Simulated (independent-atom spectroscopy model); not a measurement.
Model calculation of the refractive index n = 1 − δ + i β from Henke atomic scattering factors, independent atoms; the tables cover 30 eV to 30 keV.

The intended calculation: YFe₆Co₅W, density 8.944 g/cm³, photon energy 1740 eV.

Task: This was typed. What does the program do?

```yaml
formula: YFe6Co5W
density: 8.944   # g/cm3
photon_energy: 1.74   # eV
```

Result: It refuses the input: photon energy outside the tables. The energy was typed in keV where eV is read. The sound input gives δ = 4.807e-04 and β = 1.039e-04.
